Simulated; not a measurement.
Relaxed-ion elastic tensor of SiO2 in space group P4_32_12 (No. 96; Si on 4a, O on 8b) in GPa (Voigt order), DFT-PBEsol with PAW potentials; density 2.25 g/cm³, 14.79 Å³ per atom.

|  | 1 | 2 | 3 | 4 | 5 | 6 |
|---|---|---|---|---|---|---|
| 1 | 52.3 | 3.0 | -8.1 | 0.0 | 0.0 | 0.0 |
| 2 | 3.0 | 52.3 | -8.1 | 0.0 | 0.0 | 0.0 |
| 3 | -8.1 | -8.1 | 43.8 | 0.0 | 0.0 | 0.0 |
| 4 | 0.0 | 0.0 | 0.0 | 70.5 | 0.0 | 0.0 |
| 5 | 0.0 | 0.0 | 0.0 | 0.0 | 70.5 | 0.0 |
| 6 | 0.0 | 0.0 | 0.0 | 0.0 | 0.0 | 26.1 |

Task: Is the crystal mechanically stable?

Result: Yes: the smallest eigenvalue of C is 26.1 GPa.

Task: Work out the Voigt, Reuss and Hill averages.

Result: K_V = 13.5, K_R = 13.1, K_H = 13.3; G_V = 44.2, G_R = 35.1, G_H = 39.6 GPa.

Task: Give Young's modulus, Poisson's ratio, Pugh's ratio and the universal anisotropy index.

Result: E = 9KG/(3K + G) = 59.7 GPa; ν = -0.25; K/G = 0.34 (brittle by the Pugh limit of 1.75); A_U = 5G_V/G_R + K_V/K_R − 6 = 1.34.

Task: Estimate the sound speeds and the Debye temperature.

Result: v_l = √((K + 4G/3)/ρ) = 5420 m/s, v_t = √(G/ρ) = 4200 m/s, mean 4480 m/s; Θ = (h/k)(3n/4πV)^(1/3) v_m = 544 K.

Task: How much does each axis shrink under pressure?

Result: Linear compressibilities β_i = Σ_j S_ij (j = 1 to 3): x 23, y 23, z 31 per TPa.

The workflow started from a Materials Project entry (that database holds measured and hypothetical structures alike); the Crystallography Open Database files this formula in space group No. 96, but the cells were not matched. It is not the phase usual at ambient conditions (space group No. 92, 152, 154). The cell was relaxed with PBEsol under the symmetry of its start; its stability against distortions is not shown here.

Potentials: the later of the program's two PAW sets.
